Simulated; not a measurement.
Input:

Input:
```yaml
crystal:
  lattice:
    - [0.0, 2.3132329233, -5.8217697568]
    - [0.0, 2.3132329233, 5.8217697568]
    - [4.1703190012, 0.0, 0.0]
  atoms:
    - { symbol: La, position: [0.359973707, 0.640026293, 0.0] }
    - { symbol: La, position: [0.6437736001, 0.3562263999, 0.5] }
    - { symbol: Al, position: [0.0667780243, 0.9332219757, 0.0] }
    - { symbol: Ge, position: [0.9294746686, 0.0705253314, 0.5] }
kpoints:
  mp_grid: { grid: [10, 10, 10] }
  band_path:
    path:
      - [[0.0, 0.0, 0.0], [-0.5, 0.5, 0.0], [-0.2894701418, 0.7105298582, 0.0]]  # Γ-Y-C_0
      - [[0.2894701418, 0.2894701418, 0.0], [0.0, 0.0, 0.0], [0.0, 0.0, 0.5], [0.2894701418, 0.2894701418, 0.5]]  # Σ_0-Γ-Z-A_0
      - [[-0.2894701418, 0.7105298582, 0.5], [-0.5, 0.5, 0.5], [-0.5, 0.5, 0.0]]  # E_0-T-Y
      - [[0.0, 0.0, 0.0], [0.0, 0.5, 0.0], [0.0, 0.5, 0.5], [0.0, 0.0, 0.5], [-0.5, 0.5, 0.5]]  # Γ-S-R-Z-T
    npoints: 10
hamiltonian:
  xc: r2scan
  pseudopotentials: { kind: paw }
scf:
  n_extra_bands: 8
  convergence: { dr2_threshold: 0.0000000001 }
  occupations: { method: gaussian, width: 0.05 }
checkpoint: { write: metal.run }
output:
  forces: true
  stress: true
  eigenvalues: true
  cutoff_correction: 700 eV
  dos:
    e_range: [-15.0, 12.0]
    de: 0.05
    nscf_kmesh: { grid: [15, 15, 15] }
    projected: { site_lists: { cell: [Al, Ge, La] } }
```

Output (shortened):

```
La: projections on atomic orbitals take those of the free atom [Kr 4d10] 4f0 5s2 5p6 5d1 6s2, of charge +0.00 (hamiltonian.pseudopotentials.projection_atoms) …
Pseudopotential: La, paw, valence charge 11
Pseudopotential: Al, paw, valence charge 3
Pseudopotential: Ge, paw, valence charge 14
Functional definition: r2SCAN
Crystal: 4 atoms, lattice volume = 112.324 Å³
Basis set: ecut = 500 eV, 2875 PW (Γ), exchange–correlation on 192×192×128 points (64 copies of the dense FFT grid, shifted against one another)
Bands: 28, of which v1, the nominal top of the filled ones, is band 20 counted from 1 (19 counted from 0)
Symmetry: 4 space group operations
Space group: Amm2 (ITA 38), of the structure as read, at distance tolerance 4.8e-5 Å
k-points: 186 of 1000 (time reversal used)
SCF iter   1: F=—  HF=-17375.516987 eV  |F-HF|=—  |Δ(HF+E_count)|=         —  Δρ=8.18e-3  dr2=1.31e-1  dr2_τ=1.13e-2  ethr=1.77e-3  ⟨swp⟩=6.5  Hψ=24341  notcnv=0  defer=22
preconditioner: auto → Kerker (q_TF=auto, 2.287 Å⁻¹)
SCF iter   2: F=—  HF=-17375.614962 eV  |F-HF|=—  |Δ(HF+E_count)|=   9.80e-2  Δρ=4.74e-3  dr2=5.51e-2  dr2_τ=5.87e-4  ethr=3.35e-4  ⟨swp⟩=3.9  Hψ=12352  notcnv=0  defer=565
SCF iter   3: F=—  HF=-17375.607627 eV  |F-HF|=—  |Δ(HF+E_count)|=   7.34e-3  Δρ=1.85e-3  dr2=5.79e-3  dr2_τ=1.62e-4  ethr=1.41e-4  ⟨swp⟩=4.0  Hψ=10492  notcnv=0  defer=565
SCF iter   4: F=—  HF=-17375.607279 eV  |F-HF|=—  |Δ(HF+E_count)|=   3.48e-4  Δρ=7.33e-4  dr2=1.05e-3  dr2_τ=1.76e-5  ethr=1.49e-5  ⟨swp⟩=2.8  Hψ=9947  notcnv=0  defer=565
SCF iter   5: F=—  HF=-17375.607653 eV  |F-HF|=—  |Δ(HF+E_count)|=   3.74e-4  Δρ=3.98e-4  dr2=4.70e-4  dr2_τ=1.64e-6  ethr=2.68e-6  ⟨swp⟩=2.3  Hψ=8992  notcnv=0  defer=567
SCF iter   6: F=—  HF=-17375.607796 eV  |F-HF|=—  |Δ(HF+E_count)|=   1.43e-4  Δρ=1.33e-4  dr2=3.41e-5  dr2_τ=4.48e-7  ethr=1.20e-6  ⟨swp⟩=2.8  Hψ=8325  notcnv=0  defer=567
SCF iter   7: F=—  HF=-17375.607811 eV  |F-HF|=—  |Δ(HF+E_count)|=   1.45e-5  Δρ=5.14e-5  dr2=6.95e-6  dr2_τ=3.63e-8  ethr=8.75e-8  ⟨swp⟩=2.0  Hψ=7954  notcnv=0  defer=567
SCF iter   8: F=—  HF=-17375.607816 eV  |F-HF|=—  |Δ(HF+E_count)|=   5.39e-6  Δρ=1.52e-5  dr2=5.35e-7  dr2_τ=1.09e-8  ethr=1.78e-8  ⟨swp⟩=2.6  Hψ=8390  notcnv=0  defer=567
SCF iter  12: F=-17375.607816 eV  HF=-17375.607816 eV  |F-HF|=2.55e-11  |Δ(HF+E_count)|=  4.37e-10  Δρ=1.29e-7  dr2=3.40e-11  dr2_τ=2.88e-13  ethr=1.00e-12  ⟨swp⟩=14.3  Hψ=30525  notcnv=0
SCF 1 converged in 12 iterations: F = -17375.607816 eV  dr2 = 3.40e-11
NSCF: frozen V_eff on 114 k-points
NSCF: frozen V_eff on 512 k-points
SCF converged after 12 iterations
Free energy (F): -17375.607816 eV
Harris-Foulkes:  -17375.607816 eV  (|F-HF|=2.55e-11)
Internal energy: -17375.602050 eV  (E = F + TS)
E sigma→0 (E₀):  -17375.604933 eV
Entropy (-TS):   -0.005765 eV (-1.441 meV/atom)
Estimated correction to a cutoff of 700 eV: -0.005010 eV
Fermi energy:    10.085341 eV
--- Per-component energies (eV) ---
  E_band       = -232.569772
  E_kinetic    = 516.717920
  E_local      = -3425.267319  (includes V_loc(G=0)·N_el)
  E_nonlocal   = 616.143306
  E_hartree    = 1455.463812
  E_xc         = -369.722698
  E_vxc        = -418.729132  (∫ρ·V_xc dr)
  E_paw        = -13381.492789  (= ΣΔE_a)
  E_vpaw       = -453.466556  (= ΣTr[D̂ρ^β])
  E_aug_tail   = 0.000016  (compensation charges beyond the density's cutoff)
  E_vtau       = 21.104474  (kinetic-family band-sum trace: ∫τ·v_τ [+ j·A + Jᵃ·Aᵃ] dr)
  E_ewald      = -2786.435449
  E_core_change = -1.008849  (= ΣΔE_core)
  E_smearing   = -0.005765  (= −TS)
  E_closure    = 0.000000  (closes the sum)
  Σ components = -17375.607816   (vs F -17375.607816, Δ=0.00e0)
  [band-id]    e_kinetic+e_local+e_nonlocal+2·e_hartree+e_vxc+e_vpaw+e_augmentation_tail+e_vtau = -232.569667   (vs E_band -232.569772, Δ=1.05e-4)
--- Forces (eV/Å), atoms counted from 1 ---
  atom   1  La     0.00000000     0.00000000     0.00024464
  atom   2  La     0.00000000     0.00000000     0.00062865
  atom   3  Al     0.00000000     0.00000000    -0.00009740
  atom   4  Ge     0.00000000     0.00000000    -0.00077392
  max |Σ_I F_I| component: 1.97e-6 eV/Å
--- Stress (GPa, compression-positive) ---
       -0.000457       0.000000       0.000000
        0.000000      -0.002269       0.000000
        0.000000       0.000000       0.001743
  P = ⅓ Tr σ = -0.0003 GPa (-0.003 kbar)
--- Band table (eV; the first three rows and the last of 186) ---
  k-point 0: bands = ["-23.8697", "-23.7399", "-14.2871", "-14.2812", "-14.2653", "-14.2497", "-14.2483", "-7.4772", "-7.1737", "-7.0799", "-7.0072", "-6.8301", "-6.7824", "0.6249", "5.2852", "8.4382", "8.4876", "9.1075", "9.1427", "10.7913", "11.1056", …
  k-point 1: bands = ["-23.8657", "-23.7401", "-14.2872", "-14.2807", "-14.2657", "-14.2496", "-14.2483", "-7.4590", "-7.1660", "-7.1091", "-7.0053", "-6.8423", "-6.8254", "0.7142", "5.3434", "8.2499", "8.4337", "8.7073", "9.6082", "10.6946", "10.7447", …
  k-point 2: bands = ["-23.8545", "-23.7409", "-14.2875", "-14.2794", "-14.2668", "-14.2495", "-14.2484", "-7.4066", "-7.1824", "-7.1451", "-7.0010", "-6.9364", "-6.8795", "0.9648", "5.4399", "7.5311", "8.2991", "8.9002", "9.9592", "10.0743", "10.3208", …
  k-point 185: bands = ["-23.8204", "-23.7475", "-14.2885", "-14.2770", "-14.2695", "-14.2489", "-14.2483", "-7.5706", "-7.4917", "-7.0836", "-7.0003", "-6.8807", "-6.8599", "2.0576", "4.7497", "7.1450", "8.1197", "8.4217", "9.4649", "10.1211", "10.2673", …
```

Cost: about 11 core-minutes (a rough figure) on shared cores.

The workflow started from a Materials Project entry (that database holds measured and hypothetical structures alike); the Crystallography Open Database copy checked does not list it. With Al and Ge taken as one species the cell has the higher symmetry Cmcm, so it may be an ordered model of a mixed-site phase. Whether it is the stable phase at ambient conditions was not checked. The r²SCAN relaxation kept the symmetry of its start; its stability against distortions is not shown here. Spin–orbit coupling is left out wherever it is not named.

Potentials: the later of the program's two PAW sets.

The program is a plane-wave DFT code.
